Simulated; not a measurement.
Cs₂HgSe₂:
```yaml
crystal:
  lattice:
    - [8.31874, 0.00000, 0.00000]
    - [0.00000, 10.46891, 0.00000]
    - [0.00000, 0.00000, 4.79992]
  atoms:
    - { symbol: Hg, position: [0.50000, 0.50000, 0.00000] }
    - { symbol: Hg, position: [0.00000, 0.00000, 0.00000] }
    - { symbol: Cs, position: [0.39284, 0.83302, 0.50000] }
    - { symbol: Cs, position: [0.60716, 0.16698, 0.50000] }
    - { symbol: Cs, position: [0.89284, 0.66698, 0.50000] }
    - { symbol: Cs, position: [0.10716, 0.33302, 0.50000] }
    - { symbol: Se, position: [0.23206, 0.59361, 0.00000] }
    - { symbol: Se, position: [0.76794, 0.40639, 0.00000] }
    - { symbol: Se, position: [0.73206, 0.90639, 0.00000] }
    - { symbol: Se, position: [0.26794, 0.09361, 0.00000] }
```

Relaxed with r²SCAN.

Question: Give charges and volumes of the independent atoms from Bader basins, with the unnamed program at the r²SCAN level (PAW).

Answer: 

| atom | Bader charge (e) | Bader volume (Å³) |
|---|---|---|
| Hg1 | +0.18 | 39.7 |
| Cs3 | +0.80 | 40.8 |
| Se7 | -0.89 | 43.5 |

Space group Pbam. The workflow started from an entry of the Crystallography Open Database (COD, 100 K). Its standing as an ambient phase is unchecked. The cell was relaxed with r²SCAN under the symmetry of its start; whether a distortion lowers the energy is not shown. Spin–orbit coupling is left out wherever it is not named.

Potentials: the later of the program's two PAW sets.
